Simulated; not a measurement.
SrCd2P2:
Space group P-3m1 (No. 164); a = b = 4.3091 Å, c = 7.1848 Å, α = β = 90.00°, γ = 120.00°

```json
[
 {"atom": "Sr", "site": "1a", "symmetry": "-3m.", "x": "0.0000", "y": "0.0000", "z": "0.0000"},
 {"atom": "Cd", "site": "2d", "symmetry": "3m.", "x": "0.6667", "y": "0.3333", "z": "0.3648"},
 {"atom": "P", "site": "2d", "symmetry": "3m.", "x": "0.3333", "y": "0.6667", "z": "0.2525"}
]
```

Relaxed at zero pressure with PBEsol (plane waves, PAW).

Problem. The volume is lowered by 6 % and shape and atoms relax at that volume. What pressure results, and how do the axes share the change?

Solution. 4.3 GPa; a -1.7 %, b -1.7 %, c -2.6 %; the energy rises by 17 meV/atom.

Problem. The gap sampled on the k-mesh is 0.78 eV before. And after?

Solution. 0.99 eV.

Problem. Give the new structure.

Solution. 
Space group P-3m1 (No. 164); a = 4.234 Å, b = 4.234 Å, c = 6.995 Å, α = 90.00°, β = 90.00°, γ = 120.00°

```csv
atom,site,symmetry,x,y,z
Sr,1a,-3m.,0.0000,0.0000,0.0000
Cd,2d,3m.,0.6667,0.3333,0.3641
P,2d,3m.,0.3333,0.6667,0.2487
```

The phase is kept; no other phase was compared at this pressure.

The first step of the workflow began from a Materials Project structure, measured or hypothetical; the Crystallography Open Database copy checked does not list it. Whether it is the stable phase at ambient conditions was not checked. The cell was relaxed with PBEsol under the symmetry of its start; its stability against distortions is not shown here. Scalar-relativistic: spin–orbit coupling is off unless named, which matters more the heavier the elements.

Potentials: the later of the program's two PAW sets.
